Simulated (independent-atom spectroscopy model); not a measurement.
**KCaHfSbO₆: microprobe k-ratios**

Material: KCaHfSbO₆, density 5.918 g/cm³ (from a DFT-relaxed cell). k-ratios are calculated against notional pure-element standards by Monte Carlo with 8000 tracks; absorption is included, secondary fluorescence is not, and H to Be give no line. Absorption of lines under 1 keV comes from tables that are poor there, so their k-ratios are uncertain by tens of per cent; lines near an edge of the matrix are ill-defined too.

Beam 15 keV at normal incidence, take-off angle 40°.

```
 line  mass share (%)  k-ratio  k / mass fraction  escaping fraction  mean depth (nm)
 K Kα             8.2   0.0803               0.98               0.84              270
Ca Kα             8.4   0.0855               1.01               0.86              260
Hf Lα            37.5    0.300               0.80               0.97              180
Sb Lα            25.6    0.218               0.85               0.87              260
 O Kα            20.2   0.0891               0.44               0.24              320
```

Run: 0.72 s of CPU time on 1 thread of Intel(R) Xeon(R) Processor @ 2.60GHz (shared host), peak memory 0.87 GiB. The time includes the standards where they had not yet been cached.
